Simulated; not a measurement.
Data:

Mg2Si:
```cif
data_Mg2Si
_chemical_formula_sum 'Si1 Mg2'
_space_group_name_H-M_alt 'P 1'
_space_group_IT_number 1
_cell_length_a 4.48165
_cell_length_b 4.48165
_cell_length_c 4.48165
_cell_angle_alpha 60.000
_cell_angle_beta 60.000
_cell_angle_gamma 60.000
loop_
_space_group_symop_operation_xyz
  'x, y, z'
loop_
_atom_site_label
_atom_site_type_symbol
_atom_site_fract_x
_atom_site_fract_y
_atom_site_fract_z
_atom_site_occupancy
Si1 Si 0.00000 0.00000 0.00000 1
Mg1 Mg 0.25000 0.25000 0.25000 1
Mg2 Mg 0.75000 0.75000 0.75000 1
```

This is the r²SCAN-relaxed structure.

All from DFT-r²SCAN with PAW potentials, unless another level is named. Predict the electron effective mass.

0.19, 0.19, 0.56 mₑ (principal values).

Predict the formation energy from the elements (no fitted shifts).

-0.20 eV/atom.

And the weight of the valence-edge state by species (Voronoi cells)?

Si 70 %, Mg 30 %.

Space group Fm-3m (fluorite or antifluorite type). The cell was relaxed with r²SCAN under the symmetry of its start; phonons on a q-mesh show no instability. The references are the lowest solids computed at this level, not always the standard phases.

Potentials: the later of the program's two PAW sets.

Edges and masses are those of Kohn–Sham bands, whose gap is no quasiparticle gap.
